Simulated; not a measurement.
Data:

CuCl:
```xyz
2
Lattice="0.0000 2.6450 2.6450 2.6450 0.0000 2.6450 2.6450 2.6450 0.0000" Properties=species:S:1:pos:R:3 pbc="T T T"
Cu     0.0000     0.0000     0.0000
Cl     3.9674     3.9674     3.9674
```

This is the PBEsol-relaxed structure.

Q: All from the unnamed program at the PBEsol level (PAW), unless another level is named. Predict the Born charges (a third of the trace).

A: Cu +1.05, Cl -1.05 e.

Q: Predict the largest static χ(2) component.

A: 250 pm/V.

Q: Give the electronic dielectric constant ε∞ (DFPT).

A: 5.59.

Space group F-43m (zinc blende). The PBEsol relaxation kept the symmetry of its start. No spin polarisation was allowed.

Potentials: the earlier of the program's two PAW sets. The files were generated under PBE; for other functionals the program regenerates the frozen cores, and for LDA and PBEsol the local potential too.
